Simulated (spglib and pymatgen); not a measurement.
Simulated powder pattern, Cu Kα1, λ = 1.54056 Å (kinematic, ideal powder, no thermal factors, no anomalous dispersion; the 14 strongest lines at most, above 1 %, up to 2θ = 90°):

| 2θ (°) | I/Imax (%) |
|---|---|
| 27.37 | 17 |
| 27.97 | 15 |
| 28.38 | 58 |
| 28.64 | 81 |
| 28.85 | 100 |
| 30.00 | 19 |
| 32.95 | 18 |
| 46.84 | 21 |
| 47.74 | 98 |
| 48.10 | 43 |
| 56.10 | 16 |
| 56.62 | 66 |
| 56.75 | 14 |
| 88.99 | 15 |

Q: Pick the candidate that matches the pattern.
A. ZnS, R3m, hexagonal axes (No. 160), a = b = 3.8061 Å, c = 28.0558 Å, α = β = 90.00°, γ = 120.00°
B. ZnS, P3m1 (No. 156), a = b = 3.8071 Å, c = 62.2846 Å, α = β = 90.00°, γ = 120.00°
C. ZnS, R3m, hexagonal axes (No. 160), a = b = 3.8080 Å, c = 37.3729 Å, α = β = 90.00°, γ = 120.00°
D. ZnS, R3m, hexagonal axes (No. 160), a = b = 3.8079 Å, c = 46.7118 Å, α = β = 90.00°, γ = 120.00°

A: B, ZnS, P3m1 (No. 156), a = b = 3.8071 Å, c = 62.2846 Å, α = β = 90.00°, γ = 120.00°

Other candidates: ZnS, DFT-relaxed, Materials Project mp-555763; ZnS, DFT-relaxed, Materials Project mp-555410; ZnS, DFT-relaxed, Materials Project mp-13456.

Coordinates from mp-556155 of the Materials Project (computed, not measured). Worked out with spglib and pymatgen to 0.01 Å.
